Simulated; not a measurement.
Values for one crystal, relaxed and computed with r²SCAN in a plane-wave PAW code; other levels are named.

```yaml
volume_per_atom: 11.31 Å³
band_gap: 1.47 eV (indirect)
Formation energy from the elements (no fitted shifts): -2.62 eV/atom
smallest_direct_gap_on_the_standard_path: 1.49 eV
electron_effective_mass: 2.3, 3.3, 8.3 mₑ (principal values)
conduction_band_minimum: off the standard path, at k = (0.146, 0.490, 0.062)
valence_band_maximum: off the standard path, at k = (0.188, -0.042, 0.312)
```

Problem. Pick the material that matches.
A. SiO2, I4/mmm (Si on 8h, O on 8f, O on 8i)
B. HfO2, Pca2_1 (Hf on 4a, O on 4a, O on 4a)
C. Cr2O3, corundum
D. CoLi2Nb4O12, P1 (Pearson symbol aP19)

Solution. D, CoLi2Nb4O12, P1 (Pearson symbol aP19)

The start of the workflow was typed in or built on a structure type; neither database checked (COD, Materials Project) lists it. Its standing as an ambient phase is unchecked. The r²SCAN relaxation kept the symmetry of its start; whether a distortion lowers the energy is not shown. The final state is ferromagnetic, the only order run, not a proven ground state. Other orbital occupations within this spin state were not tried. No Hubbard U is applied. The references are the lowest solids computed at this level, not always the standard phases (solids in place of the gases). Spin–orbit coupling is left out wherever it is not named.

Potentials: the later of the program's two PAW sets.
